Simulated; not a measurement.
One stationary structure of Zn. Space group P6₃/mmc (No. 194), AFLOW prototype A_hP4_194_ac (A3', as in La). Level of theory: r2SCAN (plane waves to 500 eV, PAW, scalar-relativistic).

```xyz
4
Lattice="2.7668 0.0000 0.0000 -1.3834 2.3961 0.0000 0.0000 0.0000 8.5704" Properties=species:S:1:pos:R:3 pbc="T T T"
Zn     0.0000     0.0000     0.0000
Zn     0.0000     0.0000     4.2852
Zn     0.0000     1.5974     2.1426
Zn     1.3834     0.7987     6.4278
```

- Volume per atom: 14.20 Å³
- Density: 7.65 g/cm³
- Band gap: no gap (metallic)
- Density of states at the Fermi level: about 0.24 states/eV/atom (0.05 eV Fermi–Dirac broadening, 19×19×6 k-mesh)
- Shortest distances: Zn–Zn 2.67 Å
- k-mesh: 19×19×6

No spin polarisation in the result.

The run could not lose the symmetry of its start: the end is stationary, and may be a saddle point rather than a minimum.

All atoms sit on sites fixed by symmetry, so only the cell could relax.

The relaxed structure here is a generated cell of Zn: the first start was made by placing the elements on the sites of a structure type, and the end was not matched to a known phase here, so it may be hypothetical. A known form of Zn has the same space group but another cell.
